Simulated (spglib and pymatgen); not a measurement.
```
CoSn
1.0
    5.24604     0.00000     0.00000
   -2.62302     4.54320     0.00000
    0.00000     0.00000     4.18759
Co Sn
3 3
Direct
  0.00000   0.50000   0.00000
  0.50000   0.00000   0.00000
  0.50000   0.50000   0.00000
  0.66667   0.33333   0.50000
  0.33333   0.66667   0.50000
  0.00000   0.00000   0.00000
```

### Question
Give the reciprocal lattice vectors (with 2π) and the volume of the Brillouin zone.

### Answer
rows in 1/Å:
```
1.1977  0.6915  0.0000
0.0000  1.3830  0.0000
0.0000  0.0000  1.5004
```

Zone volume 2.485 Å⁻³.

### Question
How many irreducible k-points remain of a Γ-centred 5×5×6 mesh, with time reversal?

### Answer
20 of 150.

### Question
Which high-symmetry points and path would a band plot use?

### Answer
Several could match; the one computed here: the path of Hinuma et al. (seekpath, lattice type hP2): Γ–M, M–K, K–Γ, Γ–A, A–L, L–H, H–A, L–M, H–K.

```json
[
 {"point": "Γ", "k1": "0.0000", "k2": "0.0000", "k3": "0.0000"},
 {"point": "M", "k1": "0.5000", "k2": "0.0000", "k3": "0.0000"},
 {"point": "K", "k1": "0.3333", "k2": "0.3333", "k3": "0.0000"},
 {"point": "A", "k1": "0.0000", "k2": "0.0000", "k3": "0.5000"},
 {"point": "L", "k1": "0.5000", "k2": "0.0000", "k3": "0.5000"},
 {"point": "H", "k1": "0.3333", "k2": "0.3333", "k3": "0.5000"}
]
```

The structure is the DFT-relaxed one (GGA, GGA+U or r2SCAN) of Materials Project entry mp-20536. By spglib and pymatgen, symprec 0.01 Å.
